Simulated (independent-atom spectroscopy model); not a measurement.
# X-ray reflectivity of Fe / La₂O₃ / LiF / WO₃ / GaAs

Simulated: specular X-ray reflectivity by Parratt recursion with Névot-Croce roughness and Henke factors; no beam divergence or background; θ is the grazing angle of incidence, not 2θ. Photon energy 6930.3 eV; layers from the top.

| layer | density (g/cm³) | thickness (nm) | roughness of its top (nm) |
| --- | --- | --- | --- |
| Fe | 6.71 | 14.6 | 0.57 |
| La₂O₃ | 5.65 | 9.67 | 0.33 |
| LiF | 2.45 | 6.28 | 0.87 |
| WO₃ | 6.98 | 31 | 0.31 |
| GaAs | 5.32 | substrate | 0.44 |

```tsv
θ (°)	log₁₀ R
0.07	0.00
0.09	0.00
0.11	-0.01
0.13	-0.01
0.15	-0.01
0.17	-0.01
0.19	-0.01
0.21	-0.01
0.23	-0.01
0.25	-0.02
0.27	-0.02
0.29	-0.02
0.31	-0.03
0.33	-0.04
0.35	-0.08
0.37	-0.09
0.39	-0.10
0.41	-0.21
0.43	-0.66
0.45	-1.54
0.47	-1.06
0.49	-0.94
0.51	-1.16
0.53	-1.51
0.55	-2.35
0.57	-2.03
0.59	-1.44
0.61	-1.34
0.63	-1.41
0.65	-1.50
0.67	-1.71
0.69	-2.25
0.71	-2.87
0.73	-2.40
0.75	-2.33
0.77	-2.42
0.79	-2.43
0.81	-2.57
0.83	-3.00
0.85	-2.73
```

The reflectivity stays below one half from 0.43° on. Away from its ends the grid shows 4 minima deeper than 0.02 in log₁₀ R, and log₁₀ R is -2.7 at 0.85°.
